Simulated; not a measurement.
A starting guess for Ru:

```xyz
2
Lattice="2.7000 0.0000 0.0000 -1.3500 2.3383 0.0000 0.0000 0.0000 4.2768" Properties=species:S:1:pos:R:3 pbc="T T T"
Ru     0.0000     1.5588     3.2076
Ru     1.3500     0.7794     1.0692
```

### Question
What pressure does the unnamed program at the PBEsol level (PAW) find here?

### Answer
-4.5 GPa.

### Question
Cell and atoms are relaxed under the start's symmetry. What changes?

### Answer
The volume shrinks by 1.3 % and the energy changes by -3 meV/atom; space group P6_3/mmc. Structure at the end of this first relaxation, on a 14×14×8 k-mesh:
```xyz
2
Lattice="2.6920 0.0000 0.0000 -1.3460 2.3314 0.0000 0.0000 0.0000 4.2458" Properties=species:S:1:pos:R:3 pbc="T T T"
Ru     0.0000     1.5542     3.1843
Ru     1.3460     0.7771     1.0614
```

The cell was relaxed with PBEsol under the symmetry of its start. The run is not spin-polarised.

Potentials: the later of the program's two PAW sets.
